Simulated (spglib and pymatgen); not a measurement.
```
RbBr
1.0
    4.12608     0.00000     0.00000
    0.00000     4.12608     0.00000
    0.00000     0.00000     4.12608
Rb Br
1 1
Direct
  0.00000   0.00000   0.00000
  0.50000   0.50000   0.50000
```

Question: Give the reciprocal lattice vectors (with 2π) and the volume of the Brillouin zone.

Answer: rows in 1/Å:
```
1.5228  0.0000  0.0000
0.0000  1.5228  0.0000
0.0000  0.0000  1.5228
```

Zone volume 3.531 Å⁻³.

Question: How many irreducible k-points remain of a Γ-centred 6×6×6 mesh, with time reversal?

Answer: 20 of 216.

Structure: Materials Project mp-23303, relaxed with DFT. Analysis: spglib and pymatgen, 0.01 Å.
